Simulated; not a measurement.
Li$_{2}$ZrN$_{2}$ in space group P-3m1 (No. 164; Li on 2d, Zr on 1a, N on 2d) under volume change, plane-wave PAW r²SCAN, shape and atoms relaxed at each volume.

```
V (Å³/atom)  E − E(relaxed) (meV/atom)  P (GPa)  gap on the k-mesh (eV)
-----------  -------------------------  -------  ----------------------
9.198                             42.8    16.52                    2.16
9.501                             17.8    10.03                    2.15
9.804                              4.2     4.53                    2.15
10.108                             0.0     0.00                    2.14
10.411                             3.7    -3.73                    2.13
10.714                            13.6    -6.60                    2.12
11.017                            28.0    -8.44                    2.11
```

### Question
What does a third-order Birch–Murnaghan fit to the pressures P(V) give for V₀, B₀ and B′?

### Answer
V₀ = 10.11 Å³/atom, B₀ = 132 GPa, B′ = 6.3.

### Question
How does the gap respond to pressure near equilibrium?

### Answer
dE_g/d ln V ≈ -0.3 eV, so dE_g/dP = −(dE_g/d ln V)/B₀ ≈ 2.1 meV/GPa (for the gap sampled on this mesh).

The first step of the workflow began from a Materials Project structure, measured or hypothetical; the Crystallography Open Database copy checked does not list it. Whether it is the stable phase at ambient conditions was not checked. The r²SCAN relaxation kept the symmetry of its start; whether a distortion lowers the energy is not shown. The run is not spin-polarised. Scalar-relativistic: spin–orbit coupling is off unless named, which matters more the heavier the elements.

Potentials: the later of the program's two PAW sets.
